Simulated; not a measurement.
GeO₂ (rutile, space group No. 136) at seven volumes, plane-wave PAW PBE, shape and atoms relaxed at each. One row is withheld.

```tsv
V (Å³/atom)	P (GPa)	gap on the k-mesh (eV)
8.876	?	?
9.169	14.52	1.93
9.461	6.52	1.55
9.754	0.02	1.22
10.046	-5.13	0.95
10.339	-9.08	0.75
10.632	-11.90	0.62
```

Fit the shown pressures and predict the withheld one.

P = (3/2)B₀(x^(7/2) − x^(5/2))[1 + (3/4)(B′ − 4)(x − 1)] with x = (V₀/V)^(2/3). Least squares on the six rows gives V₀ = 9.753 Å³/atom, B₀ = 190 GPa, B′ = 7.14. At V = 8.876, x = 1.0648 and P = 24.92 GPa. The run itself gave 24.22 GPa.

Do the same for the gap.

A parabola in y = ln(V/V₀) gives E_g = 1.22 + (-9.7)y + (32)y² eV; at y = -0.0942 that is 2.41 eV. The run gave 2.37 eV, a small miss for a parabola carried past the volumes it was fitted to. The seven gaps still change smoothly with volume, so the miss is no sign of a change of band edges.

Space group P4_2/mnm (rutile). Symmetry was held in the PBE relaxation. Spin–orbit coupling is left out wherever it is not named.

Potentials: the earlier of the program's two PAW sets.
